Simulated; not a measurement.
Electric field gradients in Bi2Se3 at a changed volume

The cell is a structure deposited in the COD, relaxed with PBE at fixed cell and then changed (volume scaled by 0.96, ions relaxed).

```
Bi Se
1.0
     1.93840    1.11914    9.01910
    -1.93840    1.11914    9.01910
     0.00000   -2.23828    9.01910
Bi Se
2 3
Direct
  0.59706 0.59706 0.59706
  0.40294 0.40294 0.40294
  0.79676 0.79676 0.79676
  0.20324 0.20324 0.20324
  0.00000 0.00000 0.00000
```

Atoms are numbered from 1 in the order listed; like atoms form one site, named after its first atom.

All values are calculated (DFT, PBE, plane waves and PAW, scalar-relativistic, 420 eV cutoff, Γ-centred 14×14×14 k-points, Fermi–Dirac smearing 0.05 eV), not measured.

C_Q = eQV_zz/h, which is 24.18 MHz for Q = 1 b and V_zz = 10²¹ V/m²; η = (V_xx − V_yy)/V_zz.

Bi-209: I = 9/2, Q = -516.0 mb. Nuclear quadrupole moments: year-2017 set (Pyykkö).

```tsv
site	atoms (order as listed)	first shell	V_xx, V_yy, V_zz (10²¹ V/m²)	η	C_Q (MHz)
Bi	1, 2	6 Se at 2.77–2.93 Å	-1.56, -1.56, 3.13	0.00	-39.0
Se3	3, 4	3 Bi at 2.77 Å	-2.57, -2.57, 5.14	0.00	–
Se5	5	6 Bi at 2.93 Å	-4.72, -4.72, 9.43	0.00	–
```

An axis of threefold or higher order runs through Bi, Se3 and Se5, so V_zz lies along it and η is zero.

Se has no stable isotope with a ground-state quadrupole moment in the table, so no C_Q is given.

The run finds no gap above 0.1 eV (a metal, or nearly one), so the gradients can move by 10 % or more with the k-mesh. Spin–orbit coupling is left out, which by the program's warning shifts gradients at and beside heavy atoms such as Bi by some per cent, and by up to a factor of two. At this changed cell the PBE pressure is 16 GPa.

The run behind this (5 atoms in its input) took 3.6 min of wall time on one thread of Intel Xeon 6975P-C (Granite Rapids), with a peak memory of 1.5 GiB. Launch command: `dft run input.yaml --threads 1 --pin off --max-ram 3072MiB --backend cpu --events-out ev --progress --plain --runs-dir out`. The host was shared, so the time is rough. The program was a development build.
